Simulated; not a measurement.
With plane-wave PAW PBE, AlN in the rock salt structure (Fm-3m) relaxes to a = 4.071 Å. N has 6 nearest neighbours from 2.04 Å (octahedral); Al has 6 nearest neighbours from 2.04 Å (octahedral). Against the elements it lies at -1.19 eV/atom, with no fitted shifts.

It is gapped at this level: 4.44 eV (indirect). The valence maximum lies at Γ and the conduction minimum at X (3 equivalent valleys). The screened hybrid HSE06 puts the gap at 5.83 eV. The electron mass is 0.33, 0.33, 0.58 mₑ (principal values).

An equation-of-state fit gives a bulk modulus of 251 GPa. The relaxed-ion elastic constants in GPa are C11 = 422, C12 = 167, C44 = 305. The elastic constants imply a Debye temperature near 1180 K. Perturbation theory gives ε∞ = 5.19. Letting the ions move raises it to ε0 = 19.8. Born charges are N -2.99, Al +2.99 e. The phonon dispersion is stable (no imaginary branch). Without the LO–TO term the highest mode at Γ lies at 440 cm^-1. Bader charges are N -2.49, Al +2.49 e.

This is a known high-pressure phase of the composition, computed here at zero pressure and temperature. The PBE relaxation kept the symmetry of its start. The references are the lowest solids computed at this level, not always the standard phases (solids in place of the gases).

Potentials: the later of the program's two PAW sets.
